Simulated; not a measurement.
Ge$_{2}$H:
```yaml
crystal:
  lattice:
    - [4.05767, 0.00000, 0.00000]
    - [-2.02883, 3.51404, 0.00000]
    - [0.00000, 0.00000, 41.00000]
  atoms:
    - { symbol: Ge, position: [0.00000, 0.00000, 0.45028] }
    - { symbol: Ge, position: [0.33333, 0.66667, 0.46964] }
    - { symbol: Ge, position: [0.33333, 0.66667, 0.53036] }
    - { symbol: Ge, position: [0.00000, 0.00000, 0.54972] }
    - { symbol: H, position: [0.00000, 0.00000, 0.41232] }
    - { symbol: H, position: [0.00000, 0.00000, 0.58768] }
```
Free-standing layer in the xy plane with vacuum along z and no interaction between images.

In-plane strain on the PBE-relaxed layer, atoms relaxed; PBE in a plane-wave PAW code. Uniaxial strain lowers the symmetry to Amm2. Atoms relax within one unit cell and the symmetry that the strain leaves, so buckling under compression is not allowed; words on stability below refer to the unstrained layer.

```csv
strain x / y (%),ΔE (meV/atom),tension xx (N/m),tension yy (N/m),thickness (Å)
-4 / -4,29.1,-5.34,-5.34,7.28
-2 / -2,6.9,-2.44,-2.44,7.23
-1 / 0,0.7,-0.93,-0.21,7.20
0 / 0,0.0,0.00,0.00,7.19
1 / 0,0.7,0.88,0.19,7.18
2 / 2,6.3,2.02,2.02,7.15
4 / 4,23.6,3.57,3.57,7.12
```

Space group P-6m2 (lonsdaleite (0001) sheet of 2 bilayers). The layer was typed in or built on a layer type; whether it exists free-standing was not checked. The cell was relaxed with PBE under the symmetry of its start; its stability against distortions is not shown here.

Potentials: the later of the program's two PAW sets.
